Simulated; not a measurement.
IrW:
```yaml
crystal:
  lattice:
    - [2.74779, 0.00000, 0.00000]
    - [0.00000, 2.74779, 0.00000]
    - [0.00000, 0.00000, 3.89790]
  atoms:
    - { symbol: Ir, position: [0.00000, 0.00000, 0.00000] }
    - { symbol: W, position: [0.50000, 0.50000, 0.50000] }
```

Relaxed with PBEsol. Special points in fractions of this cell's reciprocal vectors: Γ (0.000, 0.000, 0.000); X (0.000, 0.500, 0.000); M (0.500, 0.500, 0.000); Z (0.000, 0.000, 0.500); R (0.000, 0.500, 0.500); A (0.500, 0.500, 0.500).

### Question
List the band energies nearest the Fermi level at these points for PBEsol with spin–orbit coupling in a plane-wave PAW code.

### Answer
In eV from the Fermi level; about four levels below and three above (degenerate sets whole), none deeper than 8.9 eV; points with the same levels are listed once.

```json
[
 {"k": "Γ", "below": "-2.03 -2.03 -0.14 -0.14", "above": "0.70 0.70 2.21 2.21"},
 {"k": "X", "below": "-2.13 -2.13 -1.05 -1.05", "above": "0.53 0.53 2.24 2.24"},
 {"k": "M", "below": "-6.42 -6.42 -6.28 -6.28", "above": "1.56 1.56 1.88 1.88"},
 {"k": "Z", "below": "-1.35 -1.35 -0.74 -0.74", "above": "0.12 0.12 1.18 1.18"},
 {"k": "R", "below": "-1.67 -1.67 -0.37 -0.37", "above": "0.15 0.15 1.77 1.77"},
 {"k": "A", "below": "-2.90 -2.90 -1.66 -1.66", "above": "1.21 1.21 1.67 1.67"}
]
```

Space group P4/mmm (L1₀ or tetragonal B2). The start of the workflow was typed in or built on a structure type; neither database checked (COD, Materials Project) lists it. COD files the formula under space group No. 51, so this cell is another polymorph or a model. Its standing as an ambient phase is unchecked. Symmetry was held in the PBEsol relaxation; of distortions, only those at the zone centre were tested. No spin polarisation was allowed.

Potentials: the earlier of the program's two PAW sets. The files were generated under PBE; for other functionals the program regenerates the frozen cores, and for LDA and PBEsol the local potential too.
